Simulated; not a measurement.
Molecular dynamics on a 2×2×1 supercell (16 atoms) of CuTlS2 (ordering on zincblende), relaxed with r2SCAN. Forces come from PBEsol in a plane-wave code: a Langevin thermostat at fixed volume, 450 K, steps of 1 fs. Classical nuclei, no spin polarisation; a few dozen steps show the first response, not equilibrium. The structure comes from a prototype and may be hypothetical.

```yaml
crystal:
  lattice:
    - [7.9905423426, 0.0, 0.0]
    - [0.0, 7.9905423426, 0.0]
    - [0.0, 0.0, 5.595874682]
  atoms:
    - { symbol: Cu, position: [0.0, 0.0, 0.0] }
    - { symbol: S, position: [0.0, 0.25, 0.2058931508] }
    - { symbol: Tl, position: [0.25, 0.25, 0.5] }
    - { symbol: S, position: [0.25, 0.0, 0.7941068492] }
    - { symbol: Cu, position: [0.0, 0.5, 0.0] }
    - { symbol: S, position: [0.0, 0.75, 0.2058931508] }
    - { symbol: Tl, position: [0.25, 0.75, 0.5] }
    - { symbol: S, position: [0.25, 0.5, 0.7941068492] }
    - { symbol: Cu, position: [0.5, 0.0, 0.0] }
    - { symbol: S, position: [0.5, 0.25, 0.2058931508] }
    - { symbol: Tl, position: [0.75, 0.25, 0.5] }
    - { symbol: S, position: [0.75, 0.0, 0.7941068492] }
    - { symbol: Cu, position: [0.5, 0.5, 0.0] }
    - { symbol: S, position: [0.5, 0.75, 0.2058931508] }
    - { symbol: Tl, position: [0.75, 0.75, 0.5] }
    - { symbol: S, position: [0.75, 0.5, 0.7941068492] }
kpoints:
  mp_grid: { grid: [2, 2, 2] }
hamiltonian:
  xc: pbesol
scf:
  occupations: { method: fermi_dirac, width: 0.039 }
md:
  ensemble: nvt_langevin
  temperature: 450
  timestep: 1.0
  n_steps: 20
  initial_velocities: maxwell_boltzmann
  seed: 2316
```

Run as `dft run input.yaml --threads 4 --pin off --max-ram 3686MiB --backend cpu --events-out ev --progress --plain --runs-dir out`. It took 94 s on 4 threads of Arm Neoverse V1, on a shared host, load about 1.0 per core; peak host memory 1.3 GiB.

```csv
step,t (fs),T (K),free energy F from step 0 (meV/atom),kinetic energy (meV/atom),largest force (eV/Å)
0,0,422,0.0,54.5,0.23
1,1,435,-0.2,56.2,0.25
2,2,423,-0.3,54.7,0.27
3,3,441,-0.3,57.1,0.29
4,4,428,-0.1,55.3,0.31
5,5,423,0.2,54.7,0.34
6,6,420,0.7,54.2,0.37
7,7,409,1.3,52.9,0.41
8,8,407,1.9,52.6,0.47
9,9,425,2.7,55.0,0.53
10,10,432,3.6,55.8,0.60
11,11,411,4.6,53.1,0.66
12,12,382,5.7,49.3,0.73
13,13,371,6.9,47.9,0.79
14,14,368,8.2,47.5,0.84
15,15,377,9.6,48.7,0.90
16,16,387,11.1,50.0,0.96
17,17,387,12.7,50.1,1.01
18,18,367,14.4,47.4,1.07
19,19,365,16.2,47.2,1.12
20,20,337,18.0,43.6,1.17
```

The temperature goes from 422 K to 337 K in 20 fs. The thermostat hasn't had time to restore it. By the last step the atoms have moved 0.09 Å in the root mean square, the drift of the whole cell taken out, 0.23 Å at most.

Positions (Å) and forces (eV/Å) at step 20:
```
Cu   0.053  -0.003   0.002    -0.177  -0.197  -0.214
S   -0.111   1.986   0.941     0.484   0.247   1.033
Tl   1.972   1.983   2.811    -0.358   0.018  -0.406
S    2.052  -0.023   4.504    -0.306   0.251  -0.138
Cu   0.022   4.037  -0.015    -0.078  -0.137  -0.163
S    0.010   5.991   1.090     0.156   0.093   0.235
Tl   1.988   6.021   2.813     0.217   0.000  -0.430
S    1.994   4.035   4.430     0.128  -0.212   0.290
Cu   4.000  -0.003   0.027     0.070   0.598  -0.136
S    4.011   2.066   1.148    -0.406  -0.359  -0.112
Tl   5.965   1.978   2.798     0.381  -0.055   0.347
S    5.957  -0.076   4.514     0.370   0.300  -0.564
Cu   4.015   4.013   0.080    -0.133   0.195  -0.320
S    4.011   6.077   1.050    -0.263  -0.667   0.785
Tl   6.006   5.969   2.739    -0.177  -0.017   0.277
S    5.970   4.016   4.513     0.091  -0.057  -0.485
```
